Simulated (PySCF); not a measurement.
F4Sn (SMILES [F][Sn]([F])([F])[F]): values from several kinds of calculation

**Molecular properties.** Dipole moment: 0.00 D (M06-2X/def2-TZVP, PySCF) [1]. Dipole moment: 0.00 D (PBE/def2-TZVP, PySCF) [1]. Dipole moment: 0.00 D (PBE/def2-TZVP, PySCF) [2]. Dipole moment: 0.00 D (PBE0/def2-TZVP, PySCF) [2]. Highest occupied level: -14.57 eV (M06-2X/def2-TZVP, PySCF) [1]. Highest occupied level: -10.22 eV (PBE/def2-TZVP, PySCF) [2]. Highest occupied level: -10.19 eV (PBE/def2-TZVP, PySCF) [1]. Highest occupied level: -12.39 eV (PBE0/def2-TZVP, PySCF) [2]. Mean static polarisability: 30.1 bohr³ (M06-2X/def2-TZVP, PySCF) [1]. Mean static polarisability: 33.1 bohr³ (PBE/def2-TZVP, PySCF) [2]. Mean static polarisability: 34.2 bohr³ (PBE/def2-TZVP, PySCF) [1]. Mean static polarisability: 30.6 bohr³ (PBE0/def2-TZVP, PySCF) [2]. Orbital gap: 11.38 eV (M06-2X/def2-TZVP, PySCF) [1]. Orbital gap: 4.98 eV (PBE/def2-TZVP, PySCF) [1]. Orbital gap: 5.31 eV (PBE/def2-TZVP, PySCF) [2]. Orbital gap: 8.45 eV (PBE0/def2-TZVP, PySCF) [2].

[1] gas phase, geometry PBE-D3(BJ)/def2-SVP. [2] gas phase, geometry PBE0-D3(BJ)/def2-SVP.

Each value carries the errors of the level beside it; levels differ from row to row.
